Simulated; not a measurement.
**Li$_{2}$Pt: 15 steps of 2.0 fs from 300 K**

All numbers below come from DFT, r2SCAN, all-electron LAPW, scalar-relativistic.

Command: `dft run input.yaml --threads 2 --pin off --max-ram 6144MiB --backend cpu --events-out ev --progress --plain --runs-dir out` The run took 8.3 min on 2 threads of Arm Neoverse V2, with other jobs on the host, peak memory 0.67 GiB.

```yaml
crystal:
  lattice:
    - [4.186, 0.0, 0.0]
    - [-2.093, 3.6251823402, 0.0]
    - [0.0, 0.0, 2.661]
  atoms:
    - { symbol: Li, position: [0.3333333333, 0.6666666667, 0.5] }
    - { symbol: Li, position: [0.6666666667, 0.3333333333, 0.5] }
    - { symbol: Pt, position: [0.0, 0.0, 0.0] }
kpoints:
  mp_grid: { grid: [5, 5, 7] }
scf:
  occupations: { method: fermi_dirac, width: 0.08 }
hamiltonian:
  xc: r2scan
  pseudopotentials: { kind: all_electron, lapw: { basis_error: 0.001 } }
output:
  forces: true
  stress: true
md:
  timestep: 2.0
  n_steps: 15
  ensemble: nvt_langevin
  temperature: 300
  initial_velocities: maxwell_boltzmann
  seed: 273123
```

No spin–orbit coupling, which matters for the heavy atoms here.

The cell comes from COD entry 1523301, which wasn't checked; take it as a given geometry.

Each frame lists Cartesian positions (Å) and forces (eV/Å). Free energies count from the first step, -501427.0163 eV.

Step 0 (t = 0.0 fs): E = 0.0 meV, T = 200 K

```
Li    0.0000    2.4168    1.3305     0.000   0.000   0.000
Li    2.0930    1.2084    1.3305     0.000   0.000   0.000
Pt    0.0000    0.0000    0.0000     0.000   0.000   0.000
```

Step 1 (t = 2.0 fs): E = +1.9 meV, T = 191 K

```
Li    0.0149    2.4112    1.3334    -0.071   0.070   0.004
Li    2.0876    1.2299    1.3218     0.057  -0.096   0.001
Pt   -0.0001   -0.0008    0.0001     0.014   0.027  -0.005
```

Step 2 (t = 4.0 fs): E = +7.3 meV, T = 186 K

```
Li    0.0290    2.4070    1.3356    -0.146   0.129   0.010
Li    2.0808    1.2501    1.3111     0.120  -0.185   0.002
Pt    0.0000   -0.0017   -0.0001     0.026   0.056  -0.011
```

Step 3 (t = 6.0 fs): E = +14.6 meV, T = 135 K

```
Li    0.0401    2.4056    1.3384    -0.213   0.173   0.015
Li    2.0735    1.2678    1.2992     0.179  -0.260   0.003
Pt   -0.0004   -0.0027   -0.0005     0.034   0.087  -0.019
```

Step 4 (t = 8.0 fs): E = +23.1 meV, T = 183 K

```
Li    0.0478    2.4060    1.3418    -0.265   0.209   0.020
Li    2.0683    1.2865    1.2881     0.221  -0.334   0.004
Pt   -0.0018   -0.0039   -0.0010     0.044   0.125  -0.024
```

Step 5 (t = 10.0 fs):

```
Li    0.0541    2.4074    1.3447
Li    2.0654    1.3072    1.2762
Pt   -0.0036   -0.0057   -0.0011
```

Step 6 (t = 12.0 fs): E = +42.9 meV, T = 162 K

```
Li    0.0579    2.4089    1.3470    -0.327   0.271   0.034
Li    2.0668    1.3259    1.2629     0.258  -0.491   0.009
Pt   -0.0052   -0.0078   -0.0010     0.070   0.219  -0.043
```

Step 7 (t = 14.0 fs): E = +49.6 meV, T = 111 K

```
Li    0.0584    2.4097    1.3485    -0.320   0.290   0.041
Li    2.0725    1.3403    1.2508     0.238  -0.548   0.013
Pt   -0.0067   -0.0098   -0.0008     0.082   0.258  -0.054
```

Step 8 (t = 16.0 fs): E = +53.5 meV, T = 76 K

```
Li    0.0587    2.4117    1.3512    -0.305   0.296   0.045
Li    2.0799    1.3498    1.2414     0.210  -0.585   0.016
Pt   -0.0083   -0.0114   -0.0006     0.095   0.288  -0.061
```

Step 9 (t = 18.0 fs): E = +56.3 meV, T = 87 K

```
Li    0.0615    2.4159    1.3569    -0.299   0.291   0.048
Li    2.0877    1.3572    1.2336     0.187  -0.608   0.016
Pt   -0.0097   -0.0128   -0.0006     0.112   0.317  -0.064
```

Step 10 (t = 20.0 fs): E = +57.9 meV, T = 89 K

```
Li    0.0631    2.4209    1.3649    -0.289   0.281   0.050
Li    2.0952    1.3630    1.2254     0.162  -0.624   0.016
Pt   -0.0113   -0.0140   -0.0009     0.127   0.343  -0.066
```

Step 11 (t = 22.0 fs): E = +57.0 meV, T = 89 K

```
Li    0.0612    2.4261    1.3727    -0.265   0.265   0.052
Li    2.1020    1.3657    1.2164     0.127  -0.626   0.015
Pt   -0.0133   -0.0151   -0.0012     0.137   0.361  -0.067
```

Step 12 (t = 24.0 fs): E = +53.5 meV, T = 115 K

```
Li    0.0589    2.4343    1.3822    -0.236   0.233   0.053
Li    2.1100    1.3651    1.2085     0.087  -0.610   0.013
Pt   -0.0151   -0.0164   -0.0016     0.149   0.376  -0.066
```

Step 13 (t = 26.0 fs): E = +49.1 meV, T = 87 K

```
Li    0.0563    2.4437    1.3942    -0.205   0.196   0.052
Li    2.1180    1.3629    1.2022     0.047  -0.584   0.009
Pt   -0.0165   -0.0173   -0.0020     0.159   0.388  -0.061
```

Step 14 (t = 28.0 fs): E = +45.3 meV, T = 76 K

```
Li    0.0537    2.4505    1.4063    -0.177   0.167   0.050
Li    2.1254    1.3600    1.1968     0.009  -0.558   0.006
Pt   -0.0177   -0.0177   -0.0017     0.167   0.391  -0.056
```

Step 15 (t = 30.0 fs): E = +40.6 meV, T = 132 K

```
Li    0.0505    2.4562    1.4189    -0.148   0.136   0.050
Li    2.1324    1.3542    1.1895    -0.028  -0.522   0.003
Pt   -0.0193   -0.0179   -0.0007     0.176   0.387  -0.053
```

**Question.** Give the energy and forces of step 5.

**Answer.** E = +33.4 meV, T = 192 K
```
Li    0.0541    2.4074    1.3447    -0.307   0.244   0.027
Li    2.0654    1.3072    1.2762     0.250  -0.416   0.006
Pt   -0.0036   -0.0057   -0.0011     0.056   0.172  -0.033
```

**Question.** What is the mean temperature over the last 8 frames?

**Answer.** 94 K; so short a run of so small a cell isn't equilibrated.
